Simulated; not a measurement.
Input:

K2H6PbO6:
```
CELL_PARAMETERS angstrom
      3.30177     1.90628     3.97710
     -3.30177     1.90628     3.97710
      0.00000    -3.81255     3.97710
ATOMIC_POSITIONS crystal
  K  0.70525 0.70525 0.70525
  K  0.29475 0.29475 0.29475
  H  0.19095 0.61161 0.75223
  H  0.80905 0.38839 0.24777
  H  0.75223 0.19095 0.61161
  H  0.24777 0.80905 0.38839
  H  0.61161 0.75223 0.19095
  H  0.38839 0.24777 0.80905
  Pb 0.00000 0.00000 0.00000
  O  0.20030 0.80221 0.68705
  O  0.79970 0.19779 0.31295
  O  0.68705 0.20030 0.80221
  O  0.31295 0.79970 0.19779
  O  0.80221 0.68705 0.20030
  O  0.19779 0.31295 0.79970
```

This is the LDA-relaxed structure.

Q: All from DFT-LDA with PAW potentials, unless another level is named. Predict the Born charges (a third of the trace).

A: K +1.20, H +0.75, Pb +3.74, O -1.77 e.

Q: And the electronic dielectric constant ε∞ (DFPT)?

A: 3.30 (xx = yy), 3.47 (zz).

Q: Next, the static dielectric constant ε0 (ions relaxed, cell fixed)?

A: 8.55 (xx = yy), 8.86 (zz).

Space group R-3. The first step of the workflow began from a Materials Project structure, measured or hypothetical; the Crystallography Open Database copy checked does not list it. Whether it is the stable phase at ambient conditions was not checked. The cell was relaxed with LDA under the symmetry of its start; phonons on a q-mesh show no instability. Spin–orbit coupling is left out wherever it is not named.

Potentials: the later of the program's two PAW sets.
